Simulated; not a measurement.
A short materials screen. The layers that confine heat around a phase-change memory cell, and thermal barrier coatings, want the lowest attainable thermal conductivity.

The yardstick is sapphire. High-temperature limit of the Cahill–Pohl model. A layer 10 nm thick carries 1 GW/m².

Methods, by column: v_l, v_t, Young's modulus: r²SCAN, elastic tensor, Hill average; volume per atom: r²SCAN, relaxed cell; gap: r²SCAN.

Runs started from generated or typed cells of the structure named: BaHfO3; SnO2; TiO2; CuI. ZnInGaO4 is an ordered model: Zn and Ga have separate sites here, but share them at random in the real crystal. No claim is made that these are known or stable phases: ZnO (P4₂/mnm, tP8); Mg2ZnO3 (P-3m1, hP6). Over 15 meV/atom above the lowest phase of their formula at hand: ZnO (P4₂/mnm, tP8) (33 meV/atom, r²SCAN), ZrO2 (17 meV/atom, r²SCAN). Spin–orbit coupling is left out unless named; in separate runs it moves the gap by BaHfO3 −0.09 eV (r²SCAN), CuI −0.15 eV (r²SCAN); it moves the gap of CdIn2O4, ZnInGaO4, SnO2, ZrO2, β-Ga2O3, monoclinic HfO2, LiNbO3 by under 0.05 eV.

| crystal | v_l (km/s) | v_t (km/s) | V (Å³/atom) | Young's modulus (GPa) | E_g (eV) |
|---|---|---|---|---|---|
| CdIn2O4 (spinel) | 5.52 | 2.62 | 13.91 | 129 | 1.57 |
| ZnInGaO4 (R3m) | 6.44 | 3.15 | 11.64 | 171 | 1.77 |
| ZnO (P4₂/mnm, tP8) | 5.79 | 2.50 | 12.34 | 95.0 | 1.21 |
| BaHfO3 (cubic perovskite) | 6.18 | 3.63 | 14.58 | 270 | 4.19 |
| Mg2ZnO3 (P-3m1, hP6) | 8.12 | 4.68 | 9.44 | 261 | 3.90 |
| SnO2 (rutile) | 7.00 | 3.77 | 12.09 | 255 | 1.77 |
| ZrO2 (Pca2₁) | 7.63 | 4.23 | 11.39 | 273 | 4.40 |
| sapphire (α-Al2O3), reference | 10.93 | 6.43 | 8.50 | 408 | 7.14 |
| TiO2 (Pbca) | 9.03 | 4.67 | 10.72 | 237 | 2.74 |
| β-Ga2O3 | 6.98 | 3.67 | 10.50 | 209 | 3.02 |
| monoclinic HfO2 | 5.84 | 3.20 | 11.53 | 266 | 4.59 |
| α-quartz SiO2 | 6.07 | 4.09 | 12.62 | 95.7 | 6.60 |
| LiNbO3 | 6.66 | 3.80 | 10.58 | 168 | 4.00 |
| CuI (zinc blende) | 3.35 | 1.65 | 27.31 | 42.2 | 1.67 |

Model: κ_min = k_B n^(2/3)(v_l + 2v_t)/2.48 = 0.5567 (v_l + 2v_t)/V^(2/3); drop = flux × thickness/κ_min; relative value = κ_min/κ_min,ref.

Task: Compute κ_min, temperature drop and relative κ_min for ZnInGaO4, showing the steps.

Result: 
1. κ_min = 0.5567 × (6.44 + 2 × 3.15)/11.64^(2/3) = 1.381 W/(m·K)
2. temperature drop: 1 GW/m² × 10 nm/1.381 = 7.2 K
3. relative κ_min: 1.381/3.180 = 0.43

Task: Rank all rows by relative κ_min, lowest first.

Result: The same steps for every row:

| crystal | κ_min (W/(m·K)) | temperature drop (K) | κ_min (relative) |
|---|---|---|---|
| CdIn2O4 (spinel) | 1.036 | 9.7 | 0.33 |
| ZnInGaO4 (R3m) | 1.381 | 7.2 | 0.43 |
| ZnO (P4₂/mnm, tP8) | 1.125 | 8.9 | 0.35 |
| BaHfO3 (cubic perovskite) | 1.254 | 8.0 | 0.39 |
| Mg2ZnO3 (P-3m1, hP6) | 2.179 | 4.6 | 0.69 |
| SnO2 (rutile) | 1.537 | 6.5 | 0.48 |
| ZrO2 (Pca2₁) | 1.769 | 5.7 | 0.56 |
| sapphire (α-Al2O3), reference | 3.180 | 3.1 | 1.00 |
| TiO2 (Pbca) | 2.103 | 4.8 | 0.66 |
| β-Ga2O3 | 1.663 | 6.0 | 0.52 |
| monoclinic HfO2 | 1.335 | 7.5 | 0.42 |
| α-quartz SiO2 | 1.464 | 6.8 | 0.46 |
| LiNbO3 | 1.647 | 6.1 | 0.52 |
| CuI (zinc blende) | 0.408 | 25 | 0.13 |

By relative κ_min (lowest first): CuI (0.13 ± 0.0029), CdIn2O4 (0.33 ± 0.0072), ZnO (P4₂/mnm, tP8) (0.35 ± 0.0079), BaHfO3 (0.39 ± 0.0088), monoclinic HfO2 (0.42 ± 0.0093), ZnInGaO4 (0.43 ± 0.0097), α-quartz SiO2 (0.46 ± 0.010), SnO2 (0.48 ± 0.011), LiNbO3 (0.52 ± 0.012) ≈ β-Ga2O3 (0.52 ± 0.012), ZrO2 (0.56 ± 0.012), TiO2 (0.66 ± 0.015), Mg2ZnO3 (P-3m1, hP6) (0.69 ± 0.015), sapphire (1.00 ± 0.022). The ± follows from allowances picked for this note (v_l 3 %, v_t 3 %, volume per atom 1 %), carried to first order and added in quadrature, each row's own inputs moving alone; ≈ joins neighbours closer, before rounding, than their two ± added in quadrature. 13 of the 13 others clearly beat the reference on this figure.

Task: How does κ_min go with Young's modulus in this set, and what is the usual reason?

Result: The usual expectation is that κ_min rises with Young's modulus (stiff bonds mean fast sound). These rows show that weakly (rank correlation 0.61 over 14 rows).

κ_min estimates the floor for disordered forms near or above the Debye temperature; it is no prediction for the crystal, which as a rule conducts more, and far more where bonds are stiff. Only crystals with gaps over 1.2 eV at this level were drawn, so that electrons carry little heat when undoped. Where several phases of a formula are at hand, those over 0.1 eV/atom above the lowest were not drawn (by r²SCAN where it compared them, else by the largest value; a layered or molecular lowest phase counts only with a dispersion term); other phases could lie lower still. Crystals of Pb, Bi, Tl or Hg, those whose gap spin–orbit coupling moves by over 0.3 eV, and those of Te, I or Sb with no such test at hand were not drawn. Rows were sampled with a lean to familiar crystals, related or not, whatever their agreement with measurement; tables with many equal figures were not kept. Limits of the draw: no hydrogen; for moduli and speeds, an anisotropy index under 2.5, no crystals of layers held together by dispersion alone; no unfamiliar magnets, and cubic perovskites only if shown or known to be stable. As a rule kept out of such tables: 4f compounds, open-shell compounds run without a Hubbard term, cells found unstable in the tests at hand, cells close to a higher symmetry, and runs set to a pressure or over 12 % in volume from the crystal's fullest run.
